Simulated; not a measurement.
5 guesses for In2GaAs3 and where they end

Computed with DFT PBE, scalar-relativistic, plane waves, PAW. All cells share a 420 eV cutoff and Γ-centred k meshes spaced about 0.3 Å⁻¹ or finer (0.25 for metals, 2π included). No spin polarisation in the final relaxations.

Each guess was relaxed in cell and atoms at zero pressure, within the symmetry of its start. These are static total energies at zero pressure. Coordination counts As atoms around Ga and In (those within 1.25 times the shortest such distance or 1.15 times the sum of covalent radii).

```
guess                            made from  start group  V start (Å³/atom)  end group  V end (Å³/atom)  coordination at the end  gap on mesh (eV)  E over the lowest end (meV/atom)
    1  a cell proposed by chemical analogy       Cmc2_1               26.0     Cmc2_1             27.5               In 4, Ga 4                 0                                 4
    2  a cell proposed by chemical analogy         Imm2               26.0       Imm2             27.5               In 4, Ga 4                 0                                 0
    3  a cell proposed by chemical analogy         P3m1               26.0          ?                ?                        ?                 ?                                 ?
    4  a cell proposed by chemical analogy        I-4m2               26.0      I-4m2             27.6               In 4, Ga 4                 0                                 7
    5  a cell proposed by chemical analogy       P6_3mc               26.0     P6_3mc             27.6               In 4, Ga 4                 0                                24
```

Guess 3 as it starts:

```cif
data_structure
_symmetry_space_group_name_H-M 'P 1'
_symmetry_Int_Tables_number 1
_cell_length_a 4.1900
_cell_length_b 4.1900
_cell_length_c 10.2700
_cell_angle_alpha 90.000
_cell_angle_beta 90.000
_cell_angle_gamma 120.000
_cell_volume 156.15
loop_
_atom_site_label
_atom_site_type_symbol
_atom_site_fract_x
_atom_site_fract_y
_atom_site_fract_z
_atom_site_occupancy
In1 In 0.33333 0.66667 0.33330 1
In2 In 0.66667 0.33333 0.66670 1
Ga1 Ga 0.00000 0.00000 0.00000 1
As1 As 0.00000 0.00000 0.25000 1
As2 As 0.66667 0.33333 0.91670 1
As3 As 0.33333 0.66667 0.58330 1
```

Question: Fill in the missing row: what does this guess relax into, and where does it rank?

Answer: It ends in In and Ga ordered on zinc blende sites, space group P3m1 (No. 156), with a = 4.272 Å, c = 10.494 Å, 27.6 Å³/atom and no gap; its coordination is In 4, Ga 4. It lies 14 meV/atom over the lowest end, within the noise of guess 4 and below guess 5. Counting As atoms around Ga and In, this end and the lowest (guess 2) both have In 4, Ga 4.

```
In Ga As
1.0
     4.27242    0.00000    0.00000
    -2.13621    3.70002    0.00000
     0.00000    0.00000   10.49388
In Ga As
2 1 3
Direct
  0.33333 0.66667 0.32800
  0.66667 0.33333 0.67312
  0.00000 0.00000 0.00058
  0.00000 0.00000 0.23764
  0.66667 0.33333 0.92851
  0.33333 0.66667 0.58216
```

The zero of energy is the elements' standard structures at the same level; no fitted shifts are applied.

Question: Is the lowest end bound against the elements?

Answer: Yes: its formation energy is −0.27 eV/atom. It lies below the elements, which doesn't yet make it stable against other compounds or structures.

The zero gap of Imm2, Cmc2_1, I-4m2, P3m1, P6_3mc may come from the functional, which often closes small gaps. The reference form of As is held partly by dispersion forces, which this level lacks. With atoms moved at random, Imm2 came back. Without a clear test, and held by symmetry: Cmc2_1, I-4m2, P3m1 and P6_3mc. A lower structure may well exist outside this small set. Some types were kept out of the candidates beforehand, so the set may lack a known form.

Cost: 10 of the runs behind this (PBE cell relaxation; inputs of 6 to 12 atoms) needed 48 s to 13 min of wall time each (median 2.9 min), on one thread of Intel Xeon at 2.7 GHz. Launch command: `dft run input.yaml --threads 1 --pin off --max-ram 2560MiB --backend cpu --events-out ev --progress --plain --runs-dir out`. The hosts were shared, so the times are rough. The program was a development build.
